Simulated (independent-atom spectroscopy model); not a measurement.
# CaLaI₅: electron backscattering and penetration

Material: CaLaI₅, density 4.32 g/cm³ (from a DFT-relaxed cell). Monte Carlo simulation with 6000 electron tracks, free-atom Dirac elastic cross sections and the Joy-Luo stopping power; no straggling, secondaries or channelling.

Input settings:

```yaml
task: "sem"
elements: ["Ca", "La", "I"]
counts: [1, 1, 5]
density: 4.32   # g/cm^3
beam_energy: [5, 7, 15]   # keV
tilt: 70   # deg
```

Beam tilt 70° from the normal.

```
beam (keV)  backscatter coefficient  mean exit energy / beam energy  depth holding 99 % of tracks (nm)  median deposition depth (nm)  radius holding 90 % of exits (nm)
         5                     0.64                            0.81                                220                            50                                130
         7                     0.65                            0.82                                360                            86                                210
        15                     0.63                            0.84                               1200                           310                                690
```

Run: 0.70 s of CPU time on 1 thread of Intel(R) Xeon(R) Processor @ 2.60GHz (shared host), peak memory 0.87 GiB.
